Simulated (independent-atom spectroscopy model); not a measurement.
Angle-resolved photoemission from 2.2 nm CuO on GaAs

Model calculation of the angle-resolved photoelectron peak ratio of a uniform film on a substrate, with effective attenuation lengths from TPP-2M inelastic mean free paths (nominal band gaps) corrected for elastic scattering by the single-scattering albedo, Dirac-Hartree-Slater cross sections, magic-angle geometry in the dipole approximation. Angles are from the surface normal. Film CuO (5.92 g/cm³) on GaAs (5.32 g/cm³), photon energy 1486.7 eV, peaks Cu 2p3/2 (film) and Ga 2p3/2 (substrate).

Attenuation lengths: 0.962 nm for the film peak in the film, 0.709 nm for the substrate peak in the film and 0.826 nm in the substrate.

The ratio is R = R∞·[1 − exp(−d/(L_f cos θ))]/exp(−d/(L_s cos θ)), with L_f and L_s the first two lengths and R∞ = 1.841 the ratio of the bulk signals, which holds the third.

| emission angle (°) | film/substrate ratio |
| --- | --- |
| 0 | 36.8 |
| 10 | 38.8 |
| 20 | 45.6 |
| 30 | 61.5 |
| 40 | 100 |
| 45 | 142 |
| 50 | 223 |
